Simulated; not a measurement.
Relaxed HgS (zinc blende):

```xyz
2
Lattice="0.0000 2.9642 2.9642 2.9642 0.0000 2.9642 2.9642 2.9642 0.0000" Properties=species:S:1:pos:R:3 pbc="T T T"
S      4.4463     4.4463     4.4463
Hg     0.0000     0.0000     0.0000
```

The atoms are displaced by Q × the pattern below (from a DFPT mode at Γ, largest move 1; Q in Å), at fixed cell. It is one choice among 3 degenerate patterns.

```tsv
atom	x	y	z
S1	0.000	0.000	1.000
Hg2	0.000	0.000	-0.160
```

All values below come from r2SCAN (plane waves to 500 eV, PAW, scalar-relativistic). k mesh 10×10×10 (Γ-centred), Fermi-Dirac smearing 0.05 eV. The energy includes the smearing's −TS. With partly filled bands, energies and forces of such displacements shift with the k mesh and the smearing. At this level the bands of HgS touch or barely overlap. HgS was relaxed with its symmetry unable to fall. Spin-orbit coupling is left out, though Hg is heavy. ΔE is measured from the undisplaced structure. The last digit holds for this mesh only.

```json
[
 {"Q (Å)": "-0.1000", "ΔE (meV/cell)": "16.90"},
 {"Q (Å)": "-0.0833", "ΔE (meV/cell)": "11.78"},
 {"Q (Å)": "-0.0667", "ΔE (meV/cell)": "withheld"},
 {"Q (Å)": "-0.0500", "ΔE (meV/cell)": "4.26"},
 {"Q (Å)": "-0.0333", "ΔE (meV/cell)": "1.90"},
 {"Q (Å)": "-0.0167", "ΔE (meV/cell)": "0.48"},
 {"Q (Å)": "0.0000", "ΔE (meV/cell)": "0.00"},
 {"Q (Å)": "0.0167", "ΔE (meV/cell)": "0.48"},
 {"Q (Å)": "0.0333", "ΔE (meV/cell)": "1.90"},
 {"Q (Å)": "0.0500", "ΔE (meV/cell)": "4.26"},
 {"Q (Å)": "0.0667", "ΔE (meV/cell)": "withheld"},
 {"Q (Å)": "0.0833", "ΔE (meV/cell)": "11.78"},
 {"Q (Å)": "0.1000", "ΔE (meV/cell)": "16.90"}
]
```

**Question.** Fit an even polynomial form (powers 2, 4) to the given rows and predict ΔE at Q = -0.0667.

**Answer.** Least squares on the 11 given rows: ΔE = (1713)·Q² + (-2239)·Q⁴, in meV/cell with Q in Å; root-mean-square residual 0.005 meV/cell. At -0.0667 the fit gives 7.58 meV/cell; the calculation gives 7.56 meV/cell, so the interpolation is off by 0.02 (+0.3 %). The quadratic term alone would give 7.62 meV/cell.

(For displaced atoms, the force is minus the slope of the energy, and its curvature is a force constant, which sets phonon frequencies.)
